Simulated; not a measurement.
PtSe2:
```
CELL_PARAMETERS angstrom
      0.00000     3.10941     3.10941
      3.10941     0.00000     3.10941
      3.10941     3.10941     0.00000
ATOMIC_POSITIONS crystal
  Pt 0.00000 0.00000 0.00000
  Se 0.25000 0.25000 0.25000
  Se 0.75000 0.75000 0.75000
```

Relaxed with HSE06. Special points in fractions of this cell's reciprocal vectors: Γ (0.000, 0.000, 0.000); X (0.500, 0.000, 0.500); U (0.625, 0.250, 0.625); K (0.375, 0.375, 0.750); L (0.500, 0.500, 0.500); W (0.500, 0.250, 0.750).

### Question
List the band energies nearest the Fermi level at these points for HSE06 in a plane-wave PAW code.

### Answer
In eV from the Fermi level; about four levels below and three above (degenerate sets whole), none deeper than 8.9 eV; points with the same levels are listed once.

```tsv
k	below	above
Γ	-1.74 -1.74 -1.74 -0.02 -0.02 -0.02	2.31 3.41 3.41 3.41
X	-5.73 -5.73 -4.91 -4.75 -3.33	0.54 1.48 1.48
U	-4.56 -4.40 -2.74 -0.98	0.79 1.03 2.93
L	-4.54 -4.54 -4.44 -3.07	0.15 0.15 5.24
W	-4.79 -4.00 -1.90 -1.90	0.08 2.02 3.33
```

Space group Fm-3m (fluorite or antifluorite type). The cell is a constructed one: a structure type filled with these elements; neither database checked (COD, Materials Project) lists it. COD files the formula under space group No. 164, so this cell is another polymorph or a model. Whether it is the stable phase at ambient conditions was not checked. Symmetry was held in the HSE06 relaxation; its stability against distortions is not shown here. No spin polarisation was allowed. The hybrid run found no gap, on a coarse k-mesh. Spin–orbit coupling is left out wherever it is not named.

Potentials: the later of the program's two PAW sets.
